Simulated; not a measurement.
Here is the system:

AgI:
```
CELL_PARAMETERS angstrom
      0.00000     2.95004     2.95004
      2.95004     0.00000     2.95004
      2.95004     2.95004     0.00000
ATOMIC_POSITIONS crystal
  Ag 0.00000 0.00000 0.00000
  I  0.50000 0.50000 0.50000
```

This is the LDA-relaxed structure.

### Question
All from LDA (plane waves, PAW), unless another level is named. Predict the electronic dielectric constant ε∞ (DFPT).

### Answer
8.75.

### Question
Next, the static dielectric constant ε0 (ions relaxed, cell fixed)?

### Answer
16.9.

### Question
What about the Born charges (a third of the trace)?

### Answer
Ag +1.66, I -1.66 e.

Space group Fm-3m (rock salt). This is a known high-pressure phase of the composition, computed here at zero pressure and temperature. Symmetry was held in the LDA relaxation; phonons show weakly imaginary modes. No spin polarisation was allowed. Spin–orbit coupling is left out wherever it is not named.

Potentials: the earlier of the program's two PAW sets. The files were generated under PBE; for other functionals the program regenerates the frozen cores, and for LDA and PBEsol the local potential too.
